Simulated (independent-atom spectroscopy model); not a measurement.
Electron backscattering and penetration of CeMg₂Cu₉

Material: CeMg₂Cu₉, density 7.109 g/cm³ (from a DFT-relaxed cell). Monte Carlo simulation with 6000 electron tracks, free-atom Dirac elastic cross sections and the Joy-Luo stopping power; no straggling, secondaries or channelling.

Beam tilt 0° from the normal.

```tsv
beam (keV)	backscatter coefficient	mean exit energy / beam energy	depth holding 99 % of tracks (nm)	median deposition depth (nm)	radius holding 90 % of exits (nm)
10	0.31	0.69	410	130	230
20	0.31	0.70	1300	410	730
50	0.31	0.69	5900	1900	3400
```

Run: 2.6 s of CPU time on 1 thread of Intel(R) Xeon(R) Processor @ 2.60GHz (shared host), peak memory 0.87 GiB.
